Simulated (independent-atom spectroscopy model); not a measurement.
**Microprobe k-ratios of HoAu₂**

Material: HoAu₂, density 15.368 g/cm³ (from a cell in the Crystallography Open Database). k-ratios are calculated against notional pure-element standards by Monte Carlo with 8000 tracks; absorption is included, secondary fluorescence is not, and H to Be give no line.

Beam 20 keV at normal incidence, take-off angle 52.5°.

```csv
line,mass share (%),k-ratio,k / mass fraction,escaping fraction,mean depth (nm)
Ho Lα,29.5,0.294,1.00,0.92,150
Au Mα,70.5,0.581,0.82,0.59,190
```

Run: 0.58 s of CPU time on 1 thread of Intel(R) Xeon(R) Processor @ 2.60GHz (shared host), peak memory 0.87 GiB. The time includes the standards where they had not yet been cached.
